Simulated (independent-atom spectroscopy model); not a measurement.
**X-ray reflectivity of ZnSe / InP**

Simulated: specular X-ray reflectivity by Parratt recursion with Névot-Croce roughness and Henke factors; no beam divergence or background; θ is the grazing angle of incidence, not 2θ. Photon energy 8047.8 eV; layers from the top.

```tsv
layer	density (g/cm³)	thickness (nm)	roughness of its top (nm)
ZnSe	5.22	9.02	0.73
InP	4.81	substrate	0.55
```

```
θ (°)  log₁₀ R
  0.1    -0.01
 0.15    -0.02
  0.2    -0.03
 0.25    -0.05
  0.3    -0.22
 0.35    -0.85
  0.4    -1.32
 0.45    -1.71
  0.5    -2.03
 0.55    -2.25
  0.6    -2.42
 0.65    -2.55
  0.7    -2.70
 0.75    -2.86
  0.8    -3.04
 0.85    -3.23
  0.9    -3.43
 0.95    -3.60
    1    -3.73
 1.05    -3.83
  1.1    -3.91
 1.15    -4.00
  1.2    -4.12
 1.25    -4.27
  1.3    -4.44
 1.35    -4.63
  1.4    -4.81
 1.45    -4.95
  1.5    -5.04
 1.55    -5.11
  1.6    -5.18
 1.65    -5.27
  1.7    -5.39
 1.75    -5.56
  1.8    -5.76
 1.85    -5.98
  1.9    -6.18
 1.95    -6.31
    2    -6.37
 2.05    -6.41
  2.1    -6.47
 2.15    -6.57
  2.2    -6.72
 2.25    -6.93
  2.3    -7.19
 2.35    -7.47
  2.4    -7.71
 2.45    -7.80
  2.5    -7.79
 2.55    -7.79
  2.6    -7.84
 2.65    -7.96
  2.7    -8.14
 2.75    -8.41
  2.8    -8.78
```

The reflectivity stays below one half from 0.35° on. Away from its ends the grid shows no minima deeper than 0.02 in log₁₀ R, and log₁₀ R is -8.8 at 2.8°.
